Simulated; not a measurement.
# ThTe in the wurtzite structure

Method: LDA, scalar-relativistic; no spin polarisation; PAW, 420 eV, 10×10×4 k-mesh, Gaussian smearing of 0.05 eV; PAW files: the program's generated set soft_2.

Space group P6_3mc (No. 186). a = 3.838 Å, b = 3.838 Å, c = 10.458 Å, α = 90.00°, β = 90.00°, γ = 120.00°
```json
{"atom": "Th", "site": "2b", "symmetry": "3m.", "x": "0.6667", "y": "0.3333", "z": "0.9585"}
{"atom": "Te", "site": "2b", "symmetry": "3m.", "x": "0.6667", "y": "0.3333", "z": "0.6667"}
```

This is a trial structure; measured cells of the compound in the Crystallography Open Database are in space group Pm-3m.

Problem. Which orbitals carry the states at the Fermi level, and how many states are there?

Solution. Within 0.1 eV of it: Th 6d 64 %, Th 5f 23 % (shares among the projected shells). The Fermi level sits on a steep edge: the density of states is 1.1, 3.5 and 4.2 states/eV per cell at −0.1, 0 and +0.1 eV.

Density of states (tetrahedra, averaged over 0.5 eV; states/eV per cell of 4 atoms; energy in eV from the Fermi level; projections on Löwdin-orthogonalised atomic orbitals, summed over sites):

```
    E  total  Th 5f  Th 6d  Te 5p  Th 7s  Th 6p
-5.10    0.1    0.0    0.0    0.1    0.0    0.0
-4.60    2.1    0.0    0.5    1.3    0.2    0.0
-4.10    4.9    0.1    1.1    3.0    0.5    0.1
-3.60    3.0    0.1    0.8    1.8    0.1    0.1
-3.10    3.2    0.1    0.8    2.0    0.1    0.1
-2.60    3.1    0.1    0.6    2.0    0.1    0.1
-2.10    2.9    0.2    0.7    1.8    0.1    0.0
-1.60    3.0    0.2    0.9    1.8    0.1    0.0
-1.10    4.1    0.3    2.0    1.5    0.2    0.0
-0.60    4.2    0.4    2.5    0.7    0.4    0.1
-0.10    2.6    0.5    1.6    0.2    0.2    0.0
 0.40    4.9    1.4    2.6    0.3    0.3    0.1
 0.90    7.2    4.5    2.0    0.3    0.2    0.0
 1.40   16.9   13.6    2.2    0.3    0.1    0.0
 1.90   18.4   16.5    1.4    0.2    0.0    0.0
 2.40   15.4   12.6    2.1    0.4    0.0    0.0
 2.90    2.5    1.3    1.0    0.2    0.0    0.0
```

A formal count (Th⁴⁺, Te²⁻) leaves 2 electrons a formula unit beyond the anions' closed shells. They go into the bands above the anion p states, which fits the metal found.

No spin–orbit coupling, a notable omission for heavy elements.

The LDA single point behind this (4 atoms in its input) took 59 s of wall time on 4 threads of Arm Neoverse N1, with a peak memory of 0.85 GiB. The command was `dft run input.yaml --threads 4 --pin off --max-ram 4096MiB --backend cpu --events-out ev --progress --plain --runs-dir out`. The host was shared, so the time is rough. The program was a development build.
